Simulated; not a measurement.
Here is the system:

CdSe:
```yaml
crystal:
  lattice:
    - [0.00000, 2.86856, 2.86856]
    - [2.86856, 0.00000, 2.86856]
    - [2.86856, 2.86856, 0.00000]
  atoms:
    - { symbol: Cd, position: [0.00000, 0.00000, 0.00000] }
    - { symbol: Se, position: [0.50000, 0.50000, 0.50000] }
```

This is the PBE-relaxed structure.

**Question.** All from plane-wave PAW PBE, unless another level is named. Give the Hill bulk and shear moduli.

**Answer.** 60.1 and 27.8 GPa.

**Question.** Predict the elastic constants (relaxed ions, GPa).

**Answer.** C11 = 103, C12 = 38.8, C44 = 25.3.

**Question.** Predict the highest zone-centre frequency.

**Answer.** 82 cm⁻¹.

Space group Fm-3m (rock salt). This is a known high-pressure phase of the composition, computed here at zero pressure and temperature. The PBE relaxation kept the symmetry of its start; of distortions, only those at the zone centre were tested. As this level gives no gap, shear constants depend on the k-mesh and smearing (Fermi–Dirac, 0.1 eV here). As this level gives no gap, phonon frequencies hold no LO–TO term and depend on the k-mesh and smearing (Fermi–Dirac, 0.1 eV here).

Potentials: the later of the program's two PAW sets.
